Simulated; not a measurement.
A starting guess for WC:

```
CELL_PARAMETERS angstrom
      5.64808     0.00000     0.00000
     -2.82404     4.89138     0.00000
      0.00000     0.00000     4.55752
ATOMIC_POSITIONS crystal
  W  0.50000 0.00000 0.00000
  W  0.50000 0.50000 0.00000
  W  0.00000 0.50000 0.00000
  C  0.00000 0.00000 0.00000
  C  0.33333 0.66667 0.50000
  C  0.66667 0.33333 0.50000
```

### Question
What pressure does the unnamed program at the PBE level (PAW) find here?

### Answer
-39.0 GPa.

### Question
Cell and atoms are relaxed under the start's symmetry. What changes?

### Answer
The volume shrinks by 40.4 % and the energy changes by -2024 meV/atom; space group P6/mmm. Structure at the end of this first relaxation, on a coarse k-mesh:
```
CELL_PARAMETERS angstrom
      5.28788     0.00000     0.00000
     -2.64394     4.57944     0.00000
      0.00000     0.00000     3.10056
ATOMIC_POSITIONS crystal
  W  0.50000 0.00000 0.00000
  W  0.50000 0.50000 0.00000
  W  0.00000 0.50000 0.00000
  C  0.00000 0.00000 0.00000
  C  0.33333 0.66667 0.50000
  C  0.66667 0.33333 0.50000
```

A made-up cell: these elements were put on the sites of a structure type; neither database checked (COD, Materials Project) lists it. It is not the phase usual at ambient conditions (space group No. 187). The PBE relaxation kept the symmetry of its start; whether a distortion lowers the energy is not shown. The run is not spin-polarised. Spin–orbit coupling is left out wherever it is not named.

Potentials: the later of the program's two PAW sets.
